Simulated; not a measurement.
Problem. FeS in space group P4/nmm (No. 129; Fe on 2a, S on 2c) is relaxed with LDA (plane waves, PAW). What lattice parameters of the conventional cell result?

Solution. a = 3.516 Å, c = 4.881 Å.

Problem. Give the free coordinates with the occupied sites.

Solution. In one choice of origin and axes:

| atom | site | symmetry | x | y | z |
|---|---|---|---|---|---|
| Fe | 2a | -4m2 | 0.0000 | 0.0000 | 0.0000 |
| S | 2c | 4mm | 0.5000 | 0.0000 | 0.2444 |

Problem. Is it a metal or does it have a gap at this level?

Solution. No gap at this level.

The measured cell (COD 4124261, doi:10.1021/jacs.5b06687; 298 K, pressure taken as ambient) has 17.03 Å³ per atom; the computed volume differs by -11.4 %, which includes thermal expansion and zero-point motion, and at this size may mean another phase or pressure.

The workflow started from an entry of the Crystallography Open Database (COD, 298 K), which files this formula under 3 space groups. Whether it is the stable phase at ambient conditions was not checked. Symmetry was held in the LDA relaxation; its stability against distortions is not shown here. The workflow began spin-polarised and lost its moments. A crystal of weakly bound layers computed without a dispersion correction: the cell and the soft elastic constants depend strongly on that.

Potentials: the later of the program's two PAW sets.
